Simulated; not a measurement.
LuIn$_{3}$ (Cu3Au type)

```
CELL_PARAMETERS angstrom
      4.52035     0.00000     0.00000
      0.00000     4.52035     0.00000
      0.00000     0.00000     4.52035
ATOMIC_POSITIONS crystal
  Lu 0.00000 0.00000 0.00000
  In 0.50000 0.00000 0.50000
  In 0.00000 0.50000 0.50000
  In 0.50000 0.50000 0.00000
```

Two coordinates are scanned: the volume, and the ratio of the stretch along z (the conventional c axis) to the stretch across it. Atoms keep their fractional coordinates.

All values below come from PBEsol (plane waves to 420 eV, PAW, scalar-relativistic). k mesh 10×10×10 (Γ-centred), Fermi-Dirac smearing 0.05 eV. Compression counts positive. With partly filled bands, the response to shear is sensitive to the k mesh, so small differences along c/a are uncertain. LuIn3 is run without spin polarisation. LuIn3 was relaxed with its symmetry unable to fall.

At one point of the scan the stress tensor (GPa) is:

```
    0.9      0.0      0.0
    0.0      0.9      0.0
    0.0      0.0     -1.6
```

**Question.** Which point is it?
A. V/V₀ = 0.960, (c/a)/(c/a)₀ = 1.000
B. V/V₀ = 1.020, (c/a)/(c/a)₀ = 1.020
C. V/V₀ = 0.960, (c/a)/(c/a)₀ = 1.040
D. V/V₀ = 1.000, (c/a)/(c/a)₀ = 1.040

**Answer.** D, V/V₀ = 1.000, (c/a)/(c/a)₀ = 1.040

(Under strain, the slope of the energy per volume gives the stress and its curvature an elastic modulus.)
